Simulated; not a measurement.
HfSi$_{2}$ (C49 type, space group Cmcm)

```xyz
6
Lattice="1.8251 -7.1748 0.0000 1.8251 7.1748 0.0000 0.0000 0.0000 3.6352" Properties=species:S:1:pos:R:3 pbc="T T T"
Si     1.8251    -6.3822     2.7264
Si     1.8251     6.3822     0.9088
Si     1.8251     3.5894     2.7264
Si     1.8251    -3.5894     0.9088
Hf     1.8251    -1.5030     2.7264
Hf     1.8251     1.5030     0.9088
```

The slice is a (110) plane (indices of the conventional cell) through the point (0.395, 0.605, 0.250) (fractional), spanned by u = [001] and v = [100] in vectors of this cell: u (3.64 Å) and v (7.40 Å, at 90° to u). It covers one period; positions are fractions (u, v).

Level of theory: PBEsol (plane waves to 420 eV, PAW, scalar-relativistic). k mesh 13×13×13. Inside the PAW spheres the values are not all-electron values, and peaks at nuclei hang on which shells count as valence. HfSi2 is run without spin polarisation. HfSi2 was relaxed with its symmetry unable to fall. Relaxed HfSi2 has the space group of a phase filed in the COD or a table of measured cells, and wasn't matched to it further. Spin-orbit coupling is left out, though Hf is heavy.

Q: Predict the map of the electron localisation function (ELF) on the slice.

A: 
```
|xxxx992200223322002299xx|
|998855001155665511005588|
|332211115588998855111122|
|000022669999999999662200|
|334466889988668899886644|
|445577998855225588997755|
|445577888855335588887755|
|334466889988778899886644|
|223355778899999988775533|
|222233556677887766553322|
|222222222222222222222222|
|333322000000110000002233|
|665522001133443311002255|
|887733113366776633113377|
|998844113366776633114488|
|888855111144554411115588|
|777755220000110000225577|
|555544221100000011224455|
|222222333322222233332222|
|000000113344444433110000|
|442200001144444411000022|
|999955000022442200005599|
|xxxx992200113311002299xx|
|xxxx993300113311003399xx|
```
Scale: ten equal steps from 0.10 (start of '0') to 0.79 (end of '9'), in the order '0123456789'. Values: electron localisation function (ELF). The map has 12 points along u (two characters each, u = 0 at the left) and 24 along v (v = 0 in the bottom row). Points within 0.5 Å of a nucleus are blanked (x), as the pseudised field means little there.
